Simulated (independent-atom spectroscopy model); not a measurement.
Simulated: angle-resolved photoelectron peak ratio of a uniform film on a substrate, with effective attenuation lengths from TPP-2M inelastic mean free paths (nominal band gaps) corrected for elastic scattering by the single-scattering albedo, Dirac-Hartree-Slater cross sections, magic-angle geometry in the dipole approximation. Angles are from the surface normal. Film NiO (6.07 g/cm³) on GaAs (5.32 g/cm³), photon energy 5414.7 eV, peaks Ni 2s (film) and As 2p3/2 (substrate).

Attenuation lengths: 5.76 nm for the film peak in the film, 5.39 nm for the substrate peak in the film and 6.23 nm in the substrate.

Problem. The model is R = R∞·[1 − exp(−d/(L_f cos θ))]/exp(−d/(L_s cos θ)), with L_f and L_s the lengths of the film and substrate peaks in the film, and R∞ = 1.208 the ratio of the two bulk signals. How thick is the film?

| emission angle (°) | film/substrate ratio |
| --- | --- |
| 0 | 5.31 |
| 10 | 5.49 |
| 20 | 6.07 |
| 30 | 7.30 |
| 40 | 9.82 |
| 45 | 12.1 |
| 50 | 15.8 |
| 55 | 22.2 |

Solution. d = 9.2 nm. At normal emission 1 − exp(−d/L_f) = 0.798 and exp(−d/L_s) = 0.181, which gives R ≈ 5.31.
